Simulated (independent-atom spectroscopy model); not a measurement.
Calculated for a thin film: kinematic factor at the mean atomic weight, Rutherford cross section in the laboratory frame with L'Ecuyer screening, area = atoms × cross section. Energy loss, isotope splitting and nuclear resonances are left out, resolution is ideal, and atoms about as light as the ion give no peak. Conditions: 3 MeV ⁷Li ions, scattering angle 170°.

**Question.** Every element of the compound shows at least one peak. Which elements are present, and in what ratio?

| energy (keV) | relative intensity |
| --- | --- |
| 1817 | 87.5 |
| 2192 | 100.0 |

In this model the signal per atom, relative to the largest, is 0.437 for the peak at 1817, 1.00 for the peak at 2192.

**Answer.** YFe₂. Assignments: 1817 Fe, 2192 Y. Intensity over signal per atom gives Fe 87.5/0.437 ≈ 200, Y 100.0/1.00 ≈ 100, in the ratio 2 : 1.
